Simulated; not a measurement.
SiGe₅ and its competing phases

Method: DFT PBE, scalar-relativistic, plane waves, PAW. All cells share a 420 eV cutoff and Γ-centred k meshes spaced at most about 0.3 Å⁻¹ (about 0.25 or finer for metals, 2π included). No spin polarisation.

Energies over the elements count from the elements' standard structures at the same level, with no fitted energy shifts.

All energies are static (0 K, no zero-point motion).

The competitors are the elements and 3 reference phases of this chemical system (from databases or known types: Si7Ge, SiGe, SiGe2), relaxed at the same level; other known phases may be missing.

The candidate was reached from: Si and Ge ordered on fcc sites.

Space group Pmmm (No. 47). a = 3.134 Å, b = 3.630 Å, c = 9.892 Å, α = 90.00°, β = 90.00°, γ = 90.00°
```json
{"atom": "Si", "site": "1h", "symmetry": "mmm", "x": "0.5000", "y": "0.5000", "z": "0.5000"}
{"atom": "Ge", "site": "1a", "symmetry": "mmm", "x": "0.0000", "y": "0.0000", "z": "0.0000"}
{"atom": "Ge", "site": "2t", "symmetry": "mm2", "x": "0.5000", "y": "0.5000", "z": "0.1654"}
{"atom": "Ge", "site": "2q", "symmetry": "mm2", "x": "0.0000", "y": "0.0000", "z": "0.3507"}
```

Question: Where does it stand against these competitors?

Answer: Not stable. Its formation energy is 0.381 eV/atom. The lowest competing mixture at this composition is this:

```csv
phase,space group,source,share of atoms,ΔE_f (eV/atom)
Si,-,element,0.1667,-0.0007
Ge,-,element,0.8333,-0.0032
```

The lowest database cells of Si (-0.0007) and Ge (-0.0032) lie slightly below the reference, hence the non-zero entries.

The mixture lies at -0.003 eV/atom, and the candidate lies 0.38 eV/atom above it. The candidate matches no cell in the subsets of the Crystallography Open Database and the Materials Project at hand. The margin is far too high for a likely synthesis.
